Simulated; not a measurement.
ScF$_{3}$:
```yaml
crystal:
  lattice:
    - [4.02048, 0.00000, 0.00000]
    - [0.00000, 4.02048, 0.00000]
    - [0.00000, 0.00000, 4.02048]
  atoms:
    - { symbol: Sc, position: [0.00000, 0.00000, 0.00000] }
    - { symbol: F, position: [0.00000, 0.00000, 0.50000] }
    - { symbol: F, position: [0.50000, 0.00000, 0.00000] }
    - { symbol: F, position: [0.00000, 0.50000, 0.00000] }
```

A property workflow with PBEsol in a plane-wave PAW code, all on one shared machine, so costs are rough. They are CPU times relative to one bare SCF run on the 7×7×7 mesh. The meshes differ between some steps, but they don't explain the spread: on the 7×7×7 mesh alone costs run from 2 to 20, and the dearest step, HSE06, has the coarsest mesh.

```
step                                      k-mesh, cutoff  relative cost
----------------------------------------  --------------  -------------
first relaxation (coarse mesh)             6×6×6, 420 eV             10
final relaxation                           7×7×7, 420 eV              2
SCF, bands and DOS                         7×7×7, 420 eV              9
effective masses                           7×7×7, 420 eV              3
optical spectrum (independent particles)   6×6×6, 420 eV             10
HSE06 SCF and levels                       5×5×5, 420 eV             60
elastic tensor (finite strains)            7×7×7, 420 eV             20
ε∞ and Born charges (DFPT)                 7×7×7, 420 eV             10
six volumes for the equation of state      7×7×7, 420 eV              6
```

What the dearer levels buy for the gap:

```json
[
 {"level": "PBEsol", "k-mesh, cutoff": "7×7×7, 420 eV", "gap (eV)": "6.26", "cost per irreducible k-point (with the extra band points)": "1"},
 {"level": "HSE06", "k-mesh, cutoff": "5×5×5, 420 eV", "gap (eV)": "8.84", "cost per irreducible k-point (with the extra band points)": "100"}
]
```

Two routes to the bulk modulus. The equation of state gives 96.4 GPa at cost 6; the elastic tensor gives K_Reuss = 96.5 GPa at cost 20, with the shear constants besides. The equation of state is cheaper. The moduli differ by 0.1 %.

Two routes to ε∞ (mean of the diagonal, meshes as listed). Independent particles give 2.32 at cost 10; DFPT with local fields gives 2.25 at cost 10 (that run also yields Born charges).

Space group Pm-3m (ReO3 type). The workflow started from a Materials Project entry (that database holds measured and hypothetical structures alike); the Crystallography Open Database files this formula in space group No. 221, but the cells were not matched. Its standing as an ambient phase is unchecked. Symmetry was held in the PBEsol relaxation; its stability against distortions is not shown here. The run is not spin-polarised.

Potentials: the later of the program's two PAW sets.
